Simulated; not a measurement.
According to the unnamed program at the PBE level (PAW), LiNbO₃ in the trigonal phase (R3c; Li on 6a, Nb on 6a, O on 18b) relaxes to a = 5.190 Å, c = 14.017 Å. Its formation energy from the elements is -2.56 eV/atom, with no fitted shifts.

It is gapped at this level: 3.54 eV (indirect). Gap from PBE with spin–orbit coupling: 3.50 eV. The electron mass is 0.64, 1.0, 8.6 mₑ (principal values).

The bulk modulus is 97.9 GPa.

Symmetry was held in the PBE relaxation. The run is not spin-polarised. The references are the lowest solids computed at this level, not always the standard phases (solids in place of the gases). Spin–orbit coupling is left out wherever it is not named.

Potentials: the earlier of the program's two PAW sets.
